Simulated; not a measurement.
Input file for the program:

Input:
```yaml
crystal:
  lattice:
    - [3.9584182442, 0.0, 0.0]
    - [0.0, 3.9584182442, 0.0]
    - [0.0, 0.0, 6.8825910799]
  atoms:
    - { symbol: Ga, position: [0.5, 0.5, 0.0] }
    - { symbol: As, position: [0.0, 0.0, 0.5] }
    - { symbol: Pd, position: [0.0, 0.5, 0.2785482282] }
    - { symbol: Pd, position: [0.0, 0.5, 0.7214517718] }
    - { symbol: Pd, position: [0.5, 0.0, 0.2785482282] }
    - { symbol: Pd, position: [0.5, 0.0, 0.7214517718] }
    - { symbol: Pd, position: [0.0, 0.0, 0.0] }
kpoints:
  mp_grid: { grid: [10, 10, 6] }
  band_path:
    path:
      - [[0.0, 0.0, 0.0], [0.0, 0.5, 0.0], [0.5, 0.5, 0.0], [0.0, 0.0, 0.0], [0.0, 0.0, 0.5], [0.0, 0.5, 0.5], [0.5, 0.5, 0.5], [0.0, 0.0, 0.5]]  # Γ-X-M-Γ-Z-R-A-Z
      - [[0.0, 0.5, 0.0], [0.0, 0.5, 0.5]]  # X-R
      - [[0.5, 0.5, 0.0], [0.5, 0.5, 0.5]]  # M-A
    npoints: 12
hamiltonian:
  xc: r2scan
  pseudopotentials: { kind: paw }
scf:
  n_extra_bands: 14
  convergence: { dr2_threshold: 0.0000000001 }
  occupations: { method: gaussian, width: 0.05 }
checkpoint: { write: metal.run }
output:
  forces: true
  stress: true
  eigenvalues: true
  cutoff_correction: 700 eV
  dos:
    e_range: [-15.0, 12.0]
    de: 0.05
    nscf_kmesh: { grid: [16, 16, 9] }
    projected: { site_lists: { cell: [As, Ga, Pd] } }
```

Output (shortened):

```
Pseudopotential: Ga, paw, valence charge 13
Pseudopotential: As, paw, valence charge 15
Pseudopotential: Pd, paw, valence charge 18
Functional definition: r2SCAN
Crystal: 7 atoms, lattice volume = 107.844 Å³
Basis set: ecut = 500 eV, 2729 PW (Γ), exchange–correlation on 120×120×216 points (64 copies of the dense FFT grid, shifted against one another)
Bands: 73, of which v1, the nominal top of the filled ones, is band 59 counted from 1 (58 counted from 0)
Symmetry: 16 space group operations
Space group: P4/mmm (ITA 123), of the structure as read, at distance tolerance 4.8e-5 Å
k-points: 84 of 600
SCF iter   1: F=—  HF=-43587.083470 eV  |F-HF|=—  |Δ(HF+E_count)|=         —  Δρ=1.33e-2  dr2=1.03e-1  dr2_τ=4.32e-2  ethr=1.77e-3  ⟨swp⟩=6.0  Hψ=22881  notcnv=0  defer=19
preconditioner: auto → Resta (q_TF=auto, 2.770 Å⁻¹)
SCF iter   2: F=—  HF=-43587.132526 eV  |F-HF|=—  |Δ(HF+E_count)|=   4.91e-2  Δρ=6.52e-3  dr2=1.48e-2  dr2_τ=2.56e-3  ethr=8.76e-5  ⟨swp⟩=2.0  Hψ=10429  notcnv=0  defer=659
SCF iter   3: F=—  HF=-43587.132650 eV  |F-HF|=—  |Δ(HF+E_count)|=   1.24e-4  Δρ=3.02e-3  dr2=5.98e-3  dr2_τ=3.59e-4  ethr=1.25e-5  ⟨swp⟩=2.0  Hψ=8926  notcnv=0  defer=659
SCF iter   4: F=—  HF=-43587.132336 eV  |F-HF|=—  |Δ(HF+E_count)|=   3.14e-4  Δρ=9.18e-4  dr2=1.35e-3  dr2_τ=9.43e-5  ethr=5.07e-6  ⟨swp⟩=2.0  Hψ=7388  notcnv=0  defer=659
SCF iter   5: F=—  HF=-43587.132185 eV  |F-HF|=—  |Δ(HF+E_count)|=   1.51e-4  Δρ=3.70e-4  dr2=2.33e-4  dr2_τ=6.98e-6  ethr=1.14e-6  ⟨swp⟩=2.0  Hψ=8274  notcnv=0  defer=659
SCF iter   6: F=—  HF=-43587.132216 eV  |F-HF|=—  |Δ(HF+E_count)|=   3.12e-5  Δρ=1.24e-4  dr2=2.32e-5  dr2_τ=1.36e-6  ethr=1.98e-7  ⟨swp⟩=2.0  Hψ=7901  notcnv=0  defer=659
SCF iter   7: F=—  HF=-43587.132219 eV  |F-HF|=—  |Δ(HF+E_count)|=   3.35e-6  Δρ=6.75e-5  dr2=4.04e-6  dr2_τ=1.76e-7  ethr=1.97e-8  ⟨swp⟩=2.0  Hψ=8741  notcnv=0  defer=659
SCF iter   8: F=—  HF=-43587.132219 eV  |F-HF|=—  |Δ(HF+E_count)|=   2.77e-7  Δρ=2.62e-5  dr2=6.87e-7  dr2_τ=2.29e-8  ethr=3.42e-9  ⟨swp⟩=2.0  Hψ=8711  notcnv=0  defer=659
SCF iter  12: F=-43587.132219 eV  HF=-43587.132219 eV  |F-HF|=4.37e-11  |Δ(HF+E_count)|=  1.02e-10  Δρ=1.64e-7  dr2=2.22e-11  dr2_τ=1.19e-12  ethr=1.00e-12  ⟨swp⟩=4.0  Hψ=19163  notcnv=0
SCF 1 converged in 12 iterations: F = -43587.132219 eV  dr2 = 2.22e-11
NSCF: frozen V_eff on 111 k-points
NSCF: frozen V_eff on 225 k-points
SCF converged after 12 iterations
Free energy (F): -43587.132219 eV
Harris-Foulkes:  -43587.132219 eV  (|F-HF|=4.37e-11)
Internal energy: -43587.131680 eV  (E = F + TS)
E sigma→0 (E₀):  -43587.131950 eV
Entropy (-TS):   -0.000540 eV (-0.077 meV/atom)
Estimated correction to a cutoff of 700 eV: -0.029388 eV
Fermi energy:    17.745760 eV
--- Per-component energies (eV) ---
  E_band       = -1083.190206
  E_kinetic    = 2800.906256
  E_local      = -12680.006717  (includes V_loc(G=0)·N_el)
  E_nonlocal   = 848.508094
  E_hartree    = 5558.273263
  E_xc         = -939.890062
  E_vxc        = -1310.722106  (∫ρ·V_xc dr)
  E_paw        = -22717.549052  (= ΣΔE_a)
  E_vpaw       = -1952.523789  (= ΣTr[D̂ρ^β])
  E_aug_tail   = 0.000497  (compensation charges beyond the density's cutoff)
  E_vtau       = 94.100915  (kinetic-family band-sum trace: ∫τ·v_τ [+ j·A + Jᵃ·Aᵃ] dr)
  E_ewald      = -16453.003049
  E_core_change = -4.370911  (= ΣΔE_core)
  E_smearing   = -0.000540  (= −TS)
  E_closure    = 0.000000  (closes the sum)
  Σ components = -43587.132219   (vs F -43587.132219, Δ=0.00e0)
  [band-id]    e_kinetic+e_local+e_nonlocal+2·e_hartree+e_vxc+e_vpaw+e_augmentation_tail+e_vtau = -1083.190324   (vs E_band -1083.190206, Δ=-1.18e-4)
--- Forces (eV/Å), atoms counted from 1 ---
  atom   1  Ga     0.00000000     0.00000000     0.00000000
  atom   2  As     0.00000000     0.00000000     0.00000000
  atom   3  Pd     0.00000000     0.00000000     0.00004959
  atom   4  Pd     0.00000000     0.00000000    -0.00004959
  atom   5  Pd     0.00000000     0.00000000     0.00004959
  atom   6  Pd     0.00000000     0.00000000    -0.00004959
  atom   7  Pd     0.00000000     0.00000000     0.00000000
  max |Σ_I F_I| component: 0.0 eV/Å
--- Stress (GPa, compression-positive) ---
        0.005402       0.000000       0.000000
        0.000000       0.005402       0.000000
        0.000000       0.000000       0.004887
  P = ⅓ Tr σ = 0.0052 GPa (0.052 kbar)
--- Band table (eV; the first three rows and the last of 84) ---
  k-point 0: bands = ["-69.3322", "-69.3286", "-69.2995", "-69.2971", "-68.9544", "-34.3778", "-34.3778", "-34.3624", "-34.3624", "-34.2884", "-34.2673", "-34.2473", "-34.2071", "-34.0938", "-34.0938", "-34.0903", "-34.0903", "-33.8790", "-33.8790", …
  k-point 1: bands = ["-69.3320", "-69.3288", "-69.2995", "-69.2971", "-68.9544", "-34.3770", "-34.3770", "-34.3631", "-34.3631", "-34.2951", "-34.2601", "-34.2468", "-34.2076", "-34.0937", "-34.0937", "-34.0904", "-34.0904", "-33.8790", "-33.8790", …
  k-point 2: bands = ["-69.3315", "-69.3293", "-69.2995", "-69.2972", "-68.9544", "-34.3753", "-34.3753", "-34.3650", "-34.3650", "-34.3035", "-34.2506", "-34.2458", "-34.2087", "-34.0934", "-34.0934", "-34.0907", "-34.0907", "-33.8789", "-33.8789", …
  k-point 83: bands = ["-69.3152", "-69.3152", "-69.3128", "-69.3128", "-68.9553", "-34.4711", "-34.4408", "-34.2647", "-34.2647", "-34.2496", "-34.2496", "-34.2329", "-34.2293", "-34.2278", "-34.2238", "-34.0224", "-34.0200", "-33.8719", "-33.8719", …
```

Cost: around 4 core-minutes (rough) on shared cores.

The first step of the workflow began from a Materials Project structure, measured or hypothetical; the Crystallography Open Database copy checked does not list it. Whether it is the stable phase at ambient conditions was not checked. Symmetry was held in the r²SCAN relaxation; whether a distortion lowers the energy is not shown. The run is not spin-polarised. Scalar-relativistic: spin–orbit coupling is off unless named, which matters more the heavier the elements.

Potentials: the later of the program's two PAW sets.

The program is a plane-wave DFT code.
